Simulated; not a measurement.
In the unnamed program at the PBEsol level (PAW), NbCuN$_{2}$ in the trigonal phase (R-3m; Nb on 3b, Cu on 3a, N on 6c) relaxes to a = 3.121 Å, c = 17.300 Å. Nb has 6 nearest neighbours from 2.09 Å (octahedral); Cu has 2 nearest neighbours from 1.82 Å (linear). Its formation energy from the elements is -0.50 eV/atom, with no fitted shifts.

It is gapped at this level: 0.14 eV (indirect). The valence maximum lies at T and the conduction minimum at L (3 equivalent valleys). The screened hybrid HSE06 puts the gap at 1.11 eV. Gap from PBEsol with spin–orbit coupling: 0.10 eV. Electrons at the band edge weigh 0.12, 0.29, 1.0 mₑ (principal values). The magnetic state found is non-magnetic (starting moments vanished).

An equation-of-state fit gives a bulk modulus of 209 GPa. The relaxed-ion elastic constants in GPa are C11 = 361, C12 = 94.6, C13 = 134, C14 = 0.6, C33 = 512, C44 = 11.8. Perturbation theory gives ε∞ = 22.0 (xx = yy), 17.3 (zz). Letting the ions move raises it to ε0 = 250 (xx = yy), 25.2 (zz). Born charges are Nb +8.09, Cu +0.24, N -4.16 e. Without the LO–TO term the highest mode at Γ lies at 774 cm⁻¹.

The start of the workflow was typed in or built on a structure type; neither database checked (COD, Materials Project) lists it. Its standing as an ambient phase is unchecked. The PBEsol relaxation kept the symmetry of its start; whether a distortion lowers the energy is not shown. The workflow began spin-polarised and lost its moments. The references are the lowest solids computed at this level, not always the standard phases (solids in place of the gases). Scalar-relativistic: spin–orbit coupling is off unless named, which matters more the heavier the elements.

Potentials: the earlier of the program's two PAW sets. The files were generated under PBE; for other functionals the program regenerates the frozen cores, and for LDA and PBEsol the local potential too.
